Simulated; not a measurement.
Convergence of LuPd

```
Lu Pd
1.0
     3.41500    0.00000    0.00000
     0.00000    3.41500    0.00000
     0.00000    0.00000    3.41500
Lu Pd
1 1
Direct
  0.00000 0.00000 0.00000
  0.50000 0.50000 0.50000
```

Atom numbers follow the list: Lu1, Pd2.

The cell is COD entry 1538201, as deposited and not checked against the literature; nothing was relaxed.

Spin polarisation is left out, and whether a magnetic state lies lower isn't shown here.

Spin–orbit coupling is left out, though it moves levels of the heavy atoms by tenths of an eV or more.

Level of theory: DFT, PBE, all-electron LAPW, scalar-relativistic.

Numerical set-up: a Γ-centred 10×10×10 k mesh, Fermi–Dirac smearing of 0.05 eV, basis error target 0.5 meV/atom, no spin polarisation. One setting is then changed at a time.

| LAPW cutoff (eV) | free energy less the base's (meV/atom) | P (GPa) |
| --- | --- | --- |
| 258 (base) | 0.0 | 3.08 |
| 120 | ? | ? |
| 180 | 2.1 | 3.10 |
| 220 | 0.3 | 3.08 |
| 400 | -0.1 | 3.08 |

Problem. What belongs in the row "120", column "P (GPa)"?

Solution. 3.48.

Problem. What belongs in the row "120", column "free energy less the base's (meV/atom)"?

Solution. 35.5.

Run times: 5 timed runs behind this (inputs of 2 atoms) took 11 to 46 s of wall time each (median 15 s), on one thread (processor not recorded). The program was a development build.
